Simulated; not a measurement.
YN:
```xyz
2
Lattice="0.0000 2.4530 2.4530 2.4530 0.0000 2.4530 2.4530 2.4530 0.0000" Properties=species:S:1:pos:R:3 pbc="T T T"
Y      0.0000     0.0000     0.0000
N      2.4530     2.4530     2.4530
```

Relaxed with PBE. Special points in fractions of this cell's reciprocal vectors: Γ (0.000, 0.000, 0.000); X (0.500, 0.000, 0.500); U (0.625, 0.250, 0.625); K (0.375, 0.375, 0.750); L (0.500, 0.500, 0.500); W (0.500, 0.250, 0.750).

**Question.** List the band energies nearest the valence-band maximum at these points for plane-wave PAW PBE.

**Answer.** In eV from the valence-band maximum; about four levels below and three above (degenerate sets whole), none deeper than 8.9 eV; points with the same levels are listed once.

| k | below | above |
|---|---|---|
| Γ | 0.00 0.00 0.00 | 3.13 3.13 3.13 |
| X | -1.52 -0.40 -0.40 | 0.21 6.79 7.12 |
| U | -2.18 -1.60 -1.30 | 2.45 6.21 6.98 |
| L | -4.03 -2.22 -2.22 | 5.64 6.31 6.31 |
| W | -2.13 -1.55 -1.55 | 3.98 3.98 7.21 |

Space group Fm-3m (rock salt). Symmetry was held in the PBE relaxation. No spin polarisation was allowed. The volume moved by 18 % from the start of the relaxation. Spin–orbit coupling is left out wherever it is not named.

Potentials: the later of the program's two PAW sets.
